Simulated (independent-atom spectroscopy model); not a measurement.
**X-ray reflectivity of Sc / ZnO / MoS₂ / La / Si**

Calculated: specular X-ray reflectivity by Parratt recursion with Névot-Croce roughness and Henke factors; no beam divergence or background; θ is the grazing angle of incidence, not 2θ. Photon energy 8047.8 eV; layers from the top.

```
layer  density (g/cm³)  thickness (nm)  roughness of its top (nm)
   Sc             2.76            3.92                       0.37
  ZnO             4.79            3.29                       0.62
 MoS₂             4.89            18.1                       0.14
   La             5.44            20.4                       0.78
   Si             2.33       substrate                       0.96
```

| θ (°) | log₁₀ R |
| --- | --- |
| 0.07 | -0.01 |
| 0.09 | -0.02 |
| 0.11 | -0.02 |
| 0.13 | -0.03 |
| 0.15 | -0.03 |
| 0.17 | -0.04 |
| 0.19 | -0.04 |
| 0.21 | -0.05 |
| 0.23 | -0.06 |
| 0.25 | -0.07 |
| 0.27 | -0.10 |
| 0.29 | -0.14 |
| 0.31 | -0.30 |
| 0.33 | -0.82 |
| 0.35 | -1.29 |
| 0.37 | -1.63 |
| 0.39 | -1.45 |
| 0.41 | -1.68 |
| 0.43 | -2.62 |
| 0.45 | -2.82 |
| 0.47 | -2.59 |
| 0.49 | -3.34 |
| 0.51 | -3.31 |
| 0.53 | -2.80 |
| 0.55 | -3.02 |
| 0.57 | -3.75 |
| 0.59 | -3.09 |
| 0.61 | -2.87 |
| 0.63 | -3.14 |
| 0.65 | -3.82 |
| 0.67 | -3.31 |
| 0.69 | -3.07 |
| 0.71 | -3.30 |
| 0.73 | -4.07 |
| 0.75 | -3.41 |
| 0.77 | -3.02 |
| 0.79 | -3.01 |
| 0.81 | -3.31 |
| 0.83 | -3.69 |
| 0.85 | -3.45 |
| 0.87 | -3.30 |
| 0.89 | -3.45 |
| 0.91 | -3.76 |
| 0.93 | -3.58 |
| 0.95 | -3.32 |
| 0.97 | -3.29 |
| 0.99 | -3.50 |
| 1.01 | -3.81 |
| 1.03 | -3.74 |
| 1.05 | -3.57 |

The reflectivity stays below one half from 0.33° on. Away from its ends the grid shows 9 minima deeper than 0.02 in log₁₀ R, and log₁₀ R is -3.6 at 1.05°.
